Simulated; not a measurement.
# What strain does to BeSiAs2 (ordering on zincblende)

BeSiAs2, ordered on the zincblende lattice (R3m) with 4 atoms a cell, relaxed with r2SCAN in a plane-wave code. The symmetry is R3m (No. 160, trigonal); a = 3.773 Å, c = 18.467 Å in the conventional setting, 18.97 Å³ an atom. Be has 4 As at 2.23–2.34 Å; Si has 4 As at 2.29–2.41 Å; As has 3 Be at 2.23 Å and 1 Si at 2.29 Å; As has 1 Be at 2.34 Å and 3 Si at 2.41 Å.

The axes x, y and z are those of this cell:
```
CELL_PARAMETERS angstrom
1.88628 1.08905 6.15560
-1.88628 1.08905 6.15560
0.00000 -2.17809 6.15560
ATOMIC_POSITIONS crystal
Be 0.00836 0.00836 0.00836
Si 0.49203 0.49203 0.49203
As 0.36795 0.36795 0.36795
As 0.88166 0.88166 0.88166
```

Unstrained: With HSE06 the valence top lies at Γ and the conduction bottom at F, 0.615 eV higher; the smallest vertical gap, at Γ, is 1.086 eV. Meshes: HSE06 6×6×6. Strains are changes of length per length, and xy shears are angles. After each strain the atoms were relaxed again with r2SCAN in this cell and within any symmetry left, so distortions that break it or need a larger cell weren't tested; points keep the names that they have in the unstrained zone. All values are calculated for a non-magnetic cell, which may be hypothetical.

Changes of the least gap in eV (an overlap counts as a negative gap):
```
                                                      strain  volume change (%)  space group   HSE06
                                     uniaxial -4.0 % along z               -4.0          R3m  +0.007
                 xy shear, engineering strain (angle) +5.0 %               -0.1           P1  -0.599
                            isotropic +1.0 % on every length               +3.0          R3m  +0.004
epitaxial -2.0 % in the xy plane, free normal strain +0.75 %               -3.2          R3m  -0.025
```

Uniaxial -4.0 % along z, other directions held. HSE06: the gap goes from 0.615 to 0.622 eV (+0.007 eV); with HSE06 the top three valence levels at Γ, grouped 2+1 from the top over 546 meV, become 2+1 over 155 meV.

Xy shear, engineering strain (angle) +5.0 %. HSE06: the gap goes from 0.615 to 0.016 eV (-0.599 eV); so small a gap is at the limit of these settings.

Isotropic +1.0 % on every length. HSE06: the gap goes from 0.615 to 0.619 eV (+0.004 eV); with HSE06 the top three valence levels at Γ, grouped 2+1 from the top over 546 meV, become 2+1 over 556 meV. For HSE06, dE_g/d ln V = 0.1 eV over this step.

Epitaxial -2.0 % in the xy plane, free normal strain +0.75 %. HSE06: the gap goes from 0.615 to 0.590 eV (-0.025 eV); the edges go from Γ → F to Γ → (0.010, 0.487, 0.487); with HSE06 the top three valence levels at Γ, grouped 2+1 from the top over 546 meV, become 2+1 over 797 meV.

The runs are scalar-relativistic, without spin-orbit coupling.

Where an edge lies off the special points, it is a point of the mesh or the k point where a search put PBE's edge or least direct gap, reused for the other functionals, whose own edges may lie a little apart.

Coordinates of k points refer to the reciprocal vectors of the primitive cell of the runs.

The splittings at Γ are without spin-orbit coupling, which is tenths of an eV in such compounds, regroups them and changes the shifts of the gap.

Run times: 5 timed runs behind this (HSE06 single point; inputs of 4 atoms) needed 4.2 to 6.7 min of wall time each (median 4.5 min), on 4 threads of Arm Neoverse N1. Launch command: `dft run input.yaml --threads 4 --pin off --max-ram 4608MiB --backend cpu --events-out ev --progress --plain --runs-dir out`. The hosts were shared with other jobs. The program was a development build.
